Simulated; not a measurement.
An input:

Input:
```yaml
crystal:
  lattice:
    - [3.1999998735, 0.0, 0.0]
    - [-1.5999999368, 2.7712811826, 0.0]
    - [0.0, 0.0, 5.0624]
  atoms:
    - { symbol: Hf, position: [0.3333333333, 0.6666666667, 0.75] }
    - { symbol: Hf, position: [0.6666666667, 0.3333333333, 0.25] }
kpoints:
  mp_grid: { grid: [12, 12, 7] }
basis: { xc_grid: 2 }
hamiltonian:
  xc: pbe
  pseudopotentials: { paw: { folder: ./paw }, kind: paw }
scf:
  occupations: { method: gaussian, width: 0.1 }
relax:
  f_tol: 0.02
  max_steps: 150
  cell: {}
output: { eigenvalues: true }
```

Problem. How many symmetry operations and irreducible k-points will the run report?

Solution. 24 operations, 76 of 1008 k-points.

Problem. With a cutoff of 420 eV, how many plane waves at Γ?

Solution. 881.

It took about 23 core-seconds (a rough figure) on shared server cores.

Space group P6_3/mmc (hcp (Mg type)). Symmetry was held in the PBE relaxation. The run is not spin-polarised. Spin–orbit coupling is left out wherever it is not named.

Potentials: the earlier of the program's two PAW sets.

The program is a plane-wave DFT code.
